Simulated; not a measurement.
Q: Al2Pt (fluorite or antifluorite type, space group No. 225) is relaxed with LDA (plane waves, PAW). What lattice parameters of the conventional cell result?

A: a = 5.853 Å.

Space group Fm-3m (fluorite or antifluorite type). The LDA relaxation kept the symmetry of its start; of distortions, only those at the zone centre were tested. The run is not spin-polarised. Scalar-relativistic: spin–orbit coupling is off unless named, which matters more the heavier the elements.

Potentials: the later of the program's two PAW sets.
